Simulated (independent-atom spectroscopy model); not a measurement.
# X-ray reflectivity of Ru / BaTiO₃ / WO₃ / SiC

Simulated: specular X-ray reflectivity by Parratt recursion with Névot-Croce roughness and Henke factors; no beam divergence or background; θ is the grazing angle of incidence, not 2θ. Photon energy 17479.3 eV; layers from the top.

```
 layer  density (g/cm³)  thickness (nm)  roughness of its top (nm)
    Ru            11.66             9.1                       0.96
BaTiO₃             5.22            10.3                       0.92
   WO₃             6.92            52.1                       0.14
   SiC             3.21       substrate                       0.86
```

```csv
θ (°),log₁₀ R
0.06,-0.01
0.07,-0.01
0.08,-0.01
0.09,-0.01
0.1,-0.01
0.11,-0.01
0.12,-0.01
0.13,-0.02
0.14,-0.02
0.15,-0.02
0.16,-0.07
0.17,-0.09
0.18,-0.10
0.19,-0.12
0.2,-0.18
0.21,-0.23
0.22,-0.38
0.23,-0.48
0.24,-0.73
0.25,-0.84
0.26,-1.16
0.27,-1.26
0.28,-1.60
0.29,-1.92
0.3,-2.28
0.31,-3.12
0.32,-2.65
0.33,-2.42
0.34,-2.01
0.35,-2.12
0.36,-1.98
0.37,-1.99
0.38,-2.22
0.39,-2.17
0.4,-2.39
0.41,-2.62
0.42,-2.55
0.43,-2.89
0.44,-2.84
0.45,-2.86
0.46,-3.27
0.47,-3.19
0.48,-3.51
0.49,-4.73
0.5,-4.48
0.51,-4.58
0.52,-3.63
0.53,-3.68
0.54,-3.53
0.55,-3.31
0.56,-3.52
0.57,-3.60
0.58,-3.57
0.59,-4.01
0.6,-4.13
0.61,-4.14
0.62,-4.58
0.63,-4.14
0.64,-4.17
0.65,-4.36
```

The reflectivity stays below one half from 0.22° on. Away from its ends the grid shows 11 minima deeper than 0.02 in log₁₀ R, and log₁₀ R is -4.4 at 0.65°. Above the critical angle this step would barely resolve the fastest fringes.
